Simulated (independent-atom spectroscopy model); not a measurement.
**Be₅Au: X-ray fluorescence**

Material: Be₅Au, density 7.099 g/cm³ (from a cell in the Crystallography Open Database). Simulated primary fluorescence of a thick homogeneous sample (Sherman equation, xraylib cascade cross sections); no secondary enhancement or detector response. Only a fixed set of main lines is modelled (Kα, Kβ; from Sc Lℓ, Lη, Lα, Lβ1-4,6,15, Lγ1-3; from Gd Mα and Mβ, which are rough), and Siegbahn partners within 80 eV are merged at their weighted mean. Lines under 1 keV or 0.3 % are left out.

Conditions: 8.048 keV photons, incidence 90°, take-off 30° from the surface.

```
energy (keV)  assignment  relative intensity  depth (μm)
       2.121    Au Mα1,2               100.0        0.77
       2.203       Au Mβ                63.7        0.84
```

The depth is the 1/e sampling depth of each line in this geometry.

No peak is listed for Be: its lines are not excited, lie outside the range or fall under the cut.
